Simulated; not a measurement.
CdGa2Se4:
```
CELL_PARAMETERS angstrom
     -2.86264     2.86264     5.39232
      2.86264    -2.86264     5.39232
      2.86264     2.86264    -5.39232
ATOMIC_POSITIONS crystal
  Cd 0.00000 0.00000 0.00000
  Ga 0.25000 0.75000 0.50000
  Ga 0.50000 0.50000 0.00000
  Se 0.86279 0.39538 0.97845
  Se 0.60462 0.58306 0.46741
  Se 0.41694 0.88434 0.02155
  Se 0.11566 0.13721 0.53259
```

Relaxed with PBEsol. Special points in fractions of this cell's reciprocal vectors: Γ (0.000, 0.000, 0.000); X (0.000, 0.000, 0.500); P (0.250, 0.250, 0.250); N (0.000, 0.500, 0.000); M (0.500, 0.500, -0.500); S (0.320, 0.680, -0.320); S0 (-0.320, 0.320, 0.320); R (-0.141, 0.141, 0.500); G (0.500, 0.500, -0.141).

**Question.** List the band energies nearest the valence-band maximum at these points for plane-wave PAW PBEsol.

**Answer.** In eV from the valence-band maximum; about four levels below and three above (degenerate sets whole), none deeper than 8.9 eV; points with the same levels are listed once.

```
k                        below                above
-  ---------------------------  -------------------
Γ  -1.81 -1.81 -0.19 0.00 0.00       1.37 2.84 2.98
X      -0.87 -0.75 -0.46 -0.41       2.09 2.32 3.78
P      -0.87 -0.84 -0.70 -0.64       2.57 2.87 3.00
N      -1.51 -1.09 -0.99 -0.39       3.25 3.52 4.03
M      -1.32 -1.32 -0.88 -0.88  2.43 2.59 2.89 2.89
S      -1.49 -1.38 -0.61 -0.45       2.87 3.36 3.49
R      -0.97 -0.80 -0.72 -0.47       2.42 2.65 3.95
```

Space group I-4. The workflow started from a Materials Project entry (that database holds measured and hypothetical structures alike); the Crystallography Open Database files this formula in space group No. 82, but the cells were not matched. Whether it is the stable phase at ambient conditions was not checked. The cell was relaxed with PBEsol under the symmetry of its start; its stability against distortions is not shown here. Scalar-relativistic: spin–orbit coupling is off unless named, which matters more the heavier the elements.

Potentials: the later of the program's two PAW sets.
